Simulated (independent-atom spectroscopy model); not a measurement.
**X-ray reflectivity of AlAs / CaF₂ / Nb₂O₅ / Si₃N₄ / Si**

Model calculation of the specular X-ray reflectivity by Parratt recursion with Névot-Croce roughness and Henke factors; no beam divergence or background; θ is the grazing angle of incidence, not 2θ. Photon energy 8047.8 eV; layers from the top.

```
layer  density (g/cm³)  thickness (nm)  roughness of its top (nm)
 AlAs              3.5            33.8                       0.66
 CaF₂             3.05            2.35                       0.51
Nb₂O₅             3.94            22.6                       0.78
Si₃N₄             2.98            3.87                        0.2
   Si             2.33       substrate                       0.52
```

| θ (°) | log₁₀ R |
| --- | --- |
| 0.07 | -0.01 |
| 0.09 | -0.01 |
| 0.11 | -0.01 |
| 0.13 | -0.01 |
| 0.15 | -0.02 |
| 0.17 | -0.02 |
| 0.19 | -0.03 |
| 0.21 | -0.04 |
| 0.23 | -0.05 |
| 0.25 | -0.10 |
| 0.27 | -1.35 |
| 0.29 | -0.54 |
| 0.31 | -1.45 |
| 0.33 | -1.30 |
| 0.35 | -1.41 |
| 0.37 | -1.37 |
| 0.39 | -2.14 |
| 0.41 | -1.87 |
| 0.43 | -1.81 |
| 0.45 | -2.07 |
| 0.47 | -2.12 |
| 0.49 | -2.37 |
| 0.51 | -2.58 |
| 0.53 | -2.35 |
| 0.55 | -2.35 |
| 0.57 | -2.55 |
| 0.59 | -2.82 |
| 0.61 | -2.95 |
| 0.63 | -2.79 |
| 0.65 | -2.75 |
| 0.67 | -2.91 |
| 0.69 | -3.03 |
| 0.71 | -3.14 |
| 0.73 | -3.43 |
| 0.75 | -3.21 |
| 0.77 | -2.98 |
| 0.79 | -3.18 |
| 0.81 | -3.74 |
| 0.83 | -3.49 |
| 0.85 | -3.42 |
| 0.87 | -3.75 |
| 0.89 | -3.52 |
| 0.91 | -3.33 |
| 0.93 | -3.69 |
| 0.95 | -4.55 |
| 0.97 | -3.64 |
| 0.99 | -3.57 |
| 1.01 | -4.07 |
| 1.03 | -4.03 |
| 1.05 | -3.75 |
| 1.07 | -4.15 |
| 1.09 | -4.76 |
| 1.11 | -3.85 |
| 1.13 | -3.79 |
| 1.15 | -4.40 |
| 1.17 | -4.66 |
| 1.19 | -4.12 |
| 1.21 | -4.37 |
| 1.23 | -5.00 |
| 1.25 | -4.22 |

The reflectivity stays below one half from 0.27° on. Away from its ends the grid shows 14 minima deeper than 0.02 in log₁₀ R, and log₁₀ R is -4.2 at 1.25°. Above the critical angle this step would barely resolve the fastest fringes.
